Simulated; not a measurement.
## Profile along the C–C line in C (space group P6/mmm)

C (space group P6/mmm)

```yaml
crystal:
  lattice:
    - [2.45535, 0.00000, 0.00000]
    - [-1.22768, 2.12640, 0.00000]
    - [0.00000, 0.00000, 19.99657]
  atoms:
    - { symbol: C, position: [0.66667, 0.33333, 0.00000] }
    - { symbol: C, position: [0.33333, 0.66667, 0.00000] }
```

Fields along a shortest C–C line of a (0001) plane (1.42 Å), from C to C, interpolated on the slice's grid (step about 0.1 Å). These are r2SCAN+rVV10 (plane waves to 500 eV, PAW, scalar-relativistic) values and carry that method's errors. k mesh 15×15×2. Inside the PAW spheres the values are not all-electron values, and peaks at nuclei hang on which shells count as valence. C was relaxed with its symmetry unable to fall. This is graphene: a single flat sheet of carbon, with vacuum between its periodic images (20 Å apart). The starting structure comes from the Materials Project.

| distance from C (Å) | valence electron density (e/Å³) | electron localisation function |
|---|---|---|
| 0.00 | 1.73 | x |
| 0.07 | 1.76 | x |
| 0.14 | 1.84 | x |
| 0.21 | 1.96 | x |
| 0.28 | 2.07 | x |
| 0.35 | 2.13 | 0.58 |
| 0.43 | 2.15 | 0.77 |
| 0.50 | 2.14 | 0.87 |
| 0.57 | 2.11 | 0.92 |
| 0.64 | 2.08 | 0.94 |
| 0.71 | 2.07 | 0.94 |
| 0.78 | 2.08 | 0.94 |
| 0.85 | 2.11 | 0.92 |
| 0.92 | 2.14 | 0.87 |
| 0.99 | 2.14 | 0.76 |
| 1.06 | 2.13 | 0.59 |
| 1.14 | 2.07 | x |
| 1.21 | 1.96 | x |
| 1.28 | 1.84 | x |
| 1.35 | 1.76 | x |
| 1.42 | 1.74 | x |

x: too close to a nucleus for the ELF to mean much.

Density on the C–C line (1.42 Å) at its midpoint: 2.07 e/Å³. ELF at that point: 0.9. ELF maximum in the middle third of the C–C line: 0.94, 0.7 Å from C.
